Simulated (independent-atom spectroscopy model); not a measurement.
**X-ray reflectivity of Ag / MoS₂ / InP / V / Si**

Simulated: specular X-ray reflectivity by Parratt recursion with Névot-Croce roughness and Henke factors; no beam divergence or background; θ is the grazing angle of incidence, not 2θ. Photon energy 6930.3 eV; layers from the top.

| layer | density (g/cm³) | thickness (nm) | roughness of its top (nm) |
| --- | --- | --- | --- |
| Ag | 9.57 | 5.95 | 0.94 |
| MoS₂ | 4.53 | 9.95 | 0.71 |
| InP | 4.21 | 7.26 | 0.69 |
| V | 5.58 | 22.7 | 0.89 |
| Si | 2.33 | substrate | 0.51 |

```
θ (°)  log₁₀ R
 0.07    -0.02
 0.09    -0.02
 0.11    -0.03
 0.13    -0.03
 0.15    -0.04
 0.17    -0.04
 0.19    -0.05
 0.21    -0.05
 0.23    -0.06
 0.25    -0.07
 0.27    -0.08
 0.29    -0.09
 0.31    -0.11
 0.33    -0.13
 0.35    -0.18
 0.37    -0.27
 0.39    -0.26
 0.41    -0.30
 0.43    -0.40
 0.45    -0.46
 0.47    -0.55
 0.49    -0.69
 0.51    -0.71
 0.53    -0.68
 0.55    -0.72
 0.57    -0.83
 0.59    -0.92
 0.61    -0.95
 0.63    -1.02
 0.65    -1.18
 0.67    -1.40
 0.69    -1.50
 0.71    -1.47
 0.73    -1.51
 0.75    -1.67
 0.77    -1.89
 0.79    -1.99
 0.81    -1.98
 0.83    -2.05
 0.85    -2.31
 0.87    -2.79
 0.89    -2.99
 0.91    -2.74
 0.93    -2.71
 0.95    -2.98
 0.97    -3.66
 0.99    -3.81
 1.01    -3.38
 1.03    -3.45
 1.05    -4.17
```

The reflectivity stays below one half from 0.41° on. Away from its ends the grid shows 4 minima deeper than 0.02 in log₁₀ R, and log₁₀ R is -4.2 at 1.05°.
